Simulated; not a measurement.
V2OSeTe:
```
V2OSeTe
1.0
    3.91287     0.00000     0.00000
    0.00000     3.91287     0.00000
    0.00000     0.00000    34.00000
O V Te Se
1 2 1 1
Cartesian
  0.00000   0.00000  17.19283
  0.00000   1.95643  17.13933
  1.95643   0.00000  17.13933
  1.95643   1.95643  15.15188
  1.95643   1.95643  18.84812
```
The run is spin-polarised; directions of the spins, atom by atom: 0 ↑ ↓ 0 0.
Free-standing layer in the xy plane with vacuum along z and no interaction between images.

Relaxed with PBE. Special points in fractions of this cell's reciprocal vectors: M (0.500, 0.500, 0.000); Γ (0.000, 0.000, 0.000); X (0.000, 0.500, 0.000).

Task: List the band energies nearest the Fermi level at these points for plane-wave PAW PBE.

Result: In eV from the Fermi level; about four levels below and three above (degenerate sets whole), none deeper than 8.9 eV; points with the same levels are listed once.

```tsv
k	below	above
M ↑	-2.79 -2.51 -0.91 -0.34	0.70 1.02 1.81
Γ ↑	-1.59 -0.81 -0.78 -0.67	0.18 0.48 1.05
X ↑	-2.36 -2.11 -1.54 -0.60	0.31 0.66 0.85
X ↓	-2.26 -1.75 -0.74 -0.43	0.71 0.82 1.34
```

Space group P4mm (V2Se2O-type). The layer was typed in or built on a layer type; whether it exists free-standing was not checked. The cell was relaxed with PBE under the symmetry of its start, as lowered by the spin order; whether a distortion lowers the energy is not shown. The final state is antiferromagnetic, chosen from 3 collinear starts compared on coarse meshes (ties went to the first, and starts can fall back to one state), not a proven ground state. No Hubbard U is applied. The compound may be a true metal, but semilocal functionals without U, or a wrong spin order, can also close a gap. Point labels and valley counts follow the cell and symmetry of the run, lower than the named group. Scalar-relativistic: spin–orbit coupling is off unless named, which matters more the heavier the elements.

Potentials: the later of the program's two PAW sets.
